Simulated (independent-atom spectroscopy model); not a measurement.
## CaEuZr₂O₆: neutron scattering length density

Material: CaEuZr₂O₆, density 5.582 g/cm³ (from a DFT-relaxed cell). Calculated from tabulated bound coherent scattering lengths (real part) and cross sections, with absorption scaled as 1/v; nuclear scattering only. The compound holds a resonant absorber, so the scattering length and the 1/v rule are uncertain.

Wavelength 1.798 Å.

| Property | Result |
| --- | --- |
| Scattering length density | 4.23 × 10⁻⁶ Å⁻² |
| Absorption coefficient | 32.4 cm⁻¹ |
| Incoherent coefficient | 0.0185 cm⁻¹ |
| N × coherent cross section (no crystal structure) | 0.340 cm⁻¹ |
| 1/e length, absorption and incoherent | 0.309 mm |
| X-ray scattering length density at Cu Kα (rₑNΣf₁, Henke) | 40.7 × 10⁻⁶ Å⁻² |
